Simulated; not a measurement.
Question: SrRuO$_{3}$ (cubic perovskite, Pm-3m) is relaxed with HSE06 (plane waves, PAW). What lattice parameters of the conventional cell result?

Answer: a = 3.922 Å.

Question: Is it a metal or does it have a gap at this level?

Answer: No gap at this level.

The workflow started from a Materials Project entry (that database holds measured and hypothetical structures alike); the Crystallography Open Database copy checked does not list it. COD files the formula under space group No. 62, so this cell is another polymorph or a model. Whether it is the stable phase at ambient conditions was not checked. The cell was relaxed with HSE06 under the symmetry of its start; its stability against distortions is not shown here. Magnetic state: ferromagnetic, chosen from 4 collinear starts compared on coarse meshes with r²SCAN (ties went to the first, and starts can fall back to one state), not a proven ground state. Other orbital occupations within this spin state were not tried. The hybrid run found no gap, on a coarse k-mesh. Scalar-relativistic: spin–orbit coupling is off unless named, which matters more the heavier the elements.

Potentials: the later of the program's two PAW sets.
